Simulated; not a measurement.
MoS₂ (P6_3/mmc) was relaxed and computed twice (plane waves, PAW), once with PBE and once with r²SCAN+D4.

```json
[
 {"": "cell", "run 1": "a = 3.1850 Å, b = 3.1850 Å, c = 14.8048 Å, α = 90.00°, β = 90.00°, γ = 120.00°", "run 2": "a = 3.174 Å, b = 3.174 Å, c = 12.487 Å, α = 90.00°, β = 90.00°, γ = 120.00°"},
 {"": "gap (eV)", "run 1": "1.45", "run 2": "1.06"},
 {"": "ΔH_f (eV/atom)", "run 1": "-0.89", "run 2": "-1.00"}
]
```

Task: Which run used which functional?

Result: Run 1 is PBE, run 2 is r²SCAN+D4.

Relaxed far from the usual cell of the phase: MoS2, P6_3/mmc (Mo on 2c, S on 4f) with PBE. Weakly bound layers, chains or molecules computed without a dispersion correction, so cells and soft constants are ill determined: MoS2, P6_3/mmc (Mo on 2c, S on 4f) with PBE. All cells were relaxed under the symmetry of their starts (and spin orders); stability against distortions was not tested throughout. Rows with no word on spin ran without spin polarisation. Scalar-relativistic: spin–orbit coupling is off unless named, which matters more the heavier the elements.

Potentials: the later of the program's two PAW sets.

The program is a plane-wave DFT code.

Formation energies count from the lowest solids of the elements computed at the same level, not from gases.
